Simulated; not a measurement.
InSb:
```
CELL_PARAMETERS angstrom
      4.58673     0.00000     0.00000
     -2.29336     3.97222     0.00000
      0.00000     0.00000    10.03153
ATOMIC_POSITIONS crystal
  In 0.55560 0.00000 0.66667
  In 0.00000 0.55560 0.33333
  In 0.44440 0.44440 0.00000
  Sb 0.53637 0.00000 0.16667
  Sb 0.00000 0.53637 0.83333
  Sb 0.46363 0.46363 0.50000
```

Relaxed with PBEsol. Special points in fractions of this cell's reciprocal vectors: Γ (0.000, 0.000, 0.000); M (0.500, 0.000, 0.000); K (0.333, 0.333, 0.000); A (0.000, 0.000, 0.500); L (0.500, 0.000, 0.500); H (0.333, 0.333, 0.500).

Task: List the band energies nearest the Fermi level at these points for PBEsol (plane waves, PAW).

Result: In eV from the Fermi level; about four levels below and three above (degenerate sets whole), none deeper than 8.9 eV; points with the same levels are listed once.

```csv
k,below,above
Γ,-0.87 -0.87 -0.60 -0.60 -0.17,0.22 1.25 1.25
M,-2.23 -1.60 -1.36 -1.33,0.22 0.29 1.26
K,-1.82 -1.33 -1.33 -0.22,1.58 1.58 4.04 4.04
A,-0.63 -0.44 -0.44 -0.18,1.18 1.18 1.18
L,-2.09 -2.04 -1.71 -1.46,0.74 1.10 1.94
H,-3.16 -3.16 -1.83 -1.20,1.88 1.90 1.90
```

Space group P3_221. The start of the workflow was typed in or built on a structure type; neither database checked (COD, Materials Project) lists it. It is not the phase usual at ambient conditions (space group No. 216). Symmetry was held in the PBEsol relaxation; its stability against distortions is not shown here. A small band overlap can be real or an error of a semilocal functional. The Fermi level of a semimetal is unsure by some 0.05 eV on such meshes. Scalar-relativistic: spin–orbit coupling is off unless named, which matters more the heavier the elements.

Potentials: the earlier of the program's two PAW sets. The files were generated under PBE; for other functionals the program regenerates the frozen cores, and for LDA and PBEsol the local potential too.
